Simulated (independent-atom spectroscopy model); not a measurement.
**Pr₂AlCo₂C: ion backscattering**

Material: Pr₂AlCo₂C, density 6.524 g/cm³ (from a cell in the Crystallography Open Database). Calculated for a thin film: kinematic factor at the mean atomic weight, Rutherford cross section in the laboratory frame with L'Ecuyer screening, area = atoms × cross section. Energy loss, isotope splitting and nuclear resonances are left out, resolution is ideal, and atoms about as light as the ion give no peak.

Conditions: 1.5 MeV ⁴He ions, scattering angle 170°.

```tsv
energy (keV)	assignment	relative intensity	kinematic factor	cross section (b/sr)
379	C	0.42	0.2526	0.0667
829	Al	2.4	0.5525	0.378
1145	Co	21.0	0.7634	1.68
1340	Pr	100.0	0.8933	8.00
```

Q: How do the shares of the listed intensity compare with the atomic fractions?

A: Pr: 80.8 % of the intensity, 33.3 % of the atoms; Co: 17.0 % of the intensity, 33.3 % of the atoms; Al: 1.9 % of the intensity, 16.7 % of the atoms; C: 0.3 % of the intensity, 16.7 % of the atoms. The Rutherford cross section grows roughly as Z².
